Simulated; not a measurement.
**Electric field gradients in FePO4**

The cell is a measured structure from the Crystallography Open Database (COD), ions relaxed with PBE at fixed cell.

```
CELL_PARAMETERS angstrom
5.02700 0.00000 0.00000
-2.51350 4.35351 0.00000
0.00000 0.00000 11.23400
ATOMIC_POSITIONS crystal
Fe 0.45295 0.00000 0.33333
Fe 0.00000 0.45295 0.66667
Fe 0.54705 0.54705 0.00000
P 0.45125 0.00000 0.83333
P 0.00000 0.45125 0.16667
P 0.54875 0.54875 0.50000
O 0.41344 0.32428 0.39340
O 0.67572 0.08916 0.72673
O 0.91084 0.58656 0.06007
O 0.32428 0.41344 0.60660
O 0.08916 0.67572 0.27327
O 0.58656 0.91084 0.93993
O 0.40526 0.26990 0.87163
O 0.73010 0.13536 0.20496
O 0.86464 0.59474 0.53829
O 0.26990 0.40526 0.12837
O 0.13536 0.73010 0.79504
O 0.59474 0.86464 0.46171
```

Atoms are numbered from 1 in the order listed; like atoms form one site, named after its first atom.

Level of theory: DFT, PBE+U (U = 4.0 eV on Fe d), plane waves and PAW, scalar-relativistic, collinear spin, 420 eV cutoff, Γ-centred 6×6×2 k-points, Fermi–Dirac smearing 0.02 eV. Start moments as typed (μB): 5 5 -5 0 0 0 0 0 0 0 0 0 0 0 0 0 0 0 by atom. The program fits them to the shells of the files, so those used differ somewhat.

V_zz is the principal component of the electric field gradient with the largest magnitude, η = (V_xx − V_yy)/V_zz and C_Q = eQV_zz/h.

¹⁷O: I = 5/2, Q = -25.58 mb. Nuclear quadrupole moments: year-2017 set (Pyykkö).

(1) Which values are expected at the nuclei?

## Answers

(1) 

| site | atoms (order as listed) | first shell | V_zz (10²¹ V/m²) | η | C_Q (MHz) |
| --- | --- | --- | --- | --- | --- |
| Fe1 | 1, 2 | 4 O at 1.86–1.88 Å | 3.06 | 0.33 | – |
| Fe3 | 3 | 4 O at 1.86–1.88 Å | 3.05 | 0.31 | – |
| P4 | 4, 5 | 4 O at 1.55 Å | -0.34 | 0.02 | – |
| P6 | 6 | 4 O at 1.55 Å | -0.36 | 0.14 | – |
| O7 | 7, 10 | 1 P at 1.55 Å, 1 Fe at 1.86 Å, angle 136° | 9.73 | 0.28 | -6.02 |
| O8 | 8, 9, 11, 12 | 1 P at 1.55 Å, 1 Fe at 1.86 Å, angle 136° | 9.68 | 0.28 | -5.99 |
| O13 | 13, 14, 16, 17 | 1 P at 1.55 Å, 1 Fe at 1.88 Å, angle 134° | 9.70 | 0.24 | -6.00 |
| O15 | 15, 18 | 1 P at 1.55 Å, 1 Fe at 1.88 Å, angle 134° | 9.68 | 0.24 | -5.99 |

At O7 and O8 V_zz points along the shorter of its two bonds, to P (within 11°) in each case. 

Fe, P have no stable isotope with a ground-state quadrupole moment in the table, so no C_Q is given.

With these PAW files V_zz is typically within 2 to 3 % of all-electron values, but misses above 10 % occur on Fe. The magnetic order is the one that the run reached from its start moments, not necessarily the measured one.

Hardware: 4 threads of Intel Xeon 6975P-C (Granite Rapids) (x86_64; 16 cores open to the job, memory cap 10.0 GiB, no GPU), a shared host with a load of 0.5 a core. Wall time 42 s, CPU time 2.7 min, peak memory 1.5 GiB.
